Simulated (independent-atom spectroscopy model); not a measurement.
Simulated microprobe data: single-scattering Monte Carlo (8000 tracks, Dirac elastic cross sections, Joy-Luo stopping), k-ratios against notional pure-element standards, absorption on the way out, no fluorescence or Coster-Kronig feeding. H to Be give no line.

**Question.** At 20 keV and take-off angle 40° a compound of density 2.221 g/cm³ gives the k-ratios Na Kα 0.216, Fe Kα 0.155, S Kα 0.329. It holds only these elements. What is its simplest formula?

**Answer.** The composition follows by iterating the matrix correction: Na₆FeS₄, with mass fractions Na 42.8 %, Fe 17.3 %, S 39.8 %. The matrix corrections, mass fraction over k-ratio, are Na 1.98, Fe 1.12, S 1.21; the escaping fractions of the generated X-rays are Na 0.37, Fe 0.96, S 0.73.

Run: 0.94 s of CPU time on 1 thread of Intel(R) Xeon(R) Processor @ 2.60GHz (shared host), peak memory 0.87 GiB. The time includes the standards where they had not yet been cached.
